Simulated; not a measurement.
Ta3N5:
```cif
data_N20Ta12
_chemical_formula_sum 'Ta12 N20'
_space_group_name_H-M_alt 'Cmcm'
_space_group_IT_number 63
_space_group_name_Hall '-C 2c 2'
_cell_length_a 3.87285
_cell_length_b 10.26028
_cell_length_c 10.29560
_cell_angle_alpha 90.000
_cell_angle_beta 90.000
_cell_angle_gamma 90.000
loop_
_atom_site_label
_atom_site_type_symbol
_atom_site_symmetry_multiplicity
_atom_site_Wyckoff_symbol
_atom_site_fract_x
_atom_site_fract_y
_atom_site_fract_z
_atom_site_occupancy
Ta1 Ta 4 c 0.00000 0.19678 0.25000 1
Ta2 Ta 8 f 0.00000 0.13334 0.55996 1
N1 N 8 f 0.00000 0.04698 0.11876 1
N2 N 8 f 0.00000 0.30794 0.07407 1
N3 N 4 c 0.00000 0.23699 0.75000 1
```
(The calculation used a cell of 16 atoms; values per cell refer to that cell.)

Relaxed at zero pressure with DFT-r²SCAN with PAW potentials.

Question: The volume is lowered by 3 % and shape and atoms relax at that volume. What pressure results, and how do the axes share the change?

Answer: 8.4 GPa; a -0.8 %, b -1.0 %, c -1.2 %; the energy rises by 10 meV/atom.

Question: The gap sampled on the k-mesh is 1.61 eV before. And after?

Answer: 1.60 eV.

Question: Give the new structure.

Answer: 
Space group Cmcm (No. 63); a = 3.8403 Å, b = 10.1551 Å, c = 10.1757 Å, α = 90.00°, β = 90.00°, γ = 90.00°

```json
[
 {"atom": "Ta", "site": "4c", "symmetry": "m2m", "x": "0.0000", "y": "0.1974", "z": "0.2500"},
 {"atom": "Ta", "site": "8f", "symmetry": "m..", "x": "0.0000", "y": "0.1335", "z": "0.5602"},
 {"atom": "N", "site": "8f", "symmetry": "m..", "x": "0.0000", "y": "0.0470", "z": "0.1198"},
 {"atom": "N", "site": "8f", "symmetry": "m..", "x": "0.0000", "y": "0.3087", "z": "0.0733"},
 {"atom": "N", "site": "4c", "symmetry": "m2m", "x": "0.0000", "y": "0.2363", "z": "0.7500"}
]
```

The phase is kept; no other phase was compared at this pressure.

The first step of the workflow began from a Materials Project structure, measured or hypothetical; the Crystallography Open Database files this formula in space group No. 63, but the cells were not matched. Its standing as an ambient phase is unchecked. The cell was relaxed with r²SCAN under the symmetry of its start; whether a distortion lowers the energy is not shown. The run is not spin-polarised. Spin–orbit coupling is left out wherever it is not named.

Potentials: the later of the program's two PAW sets.
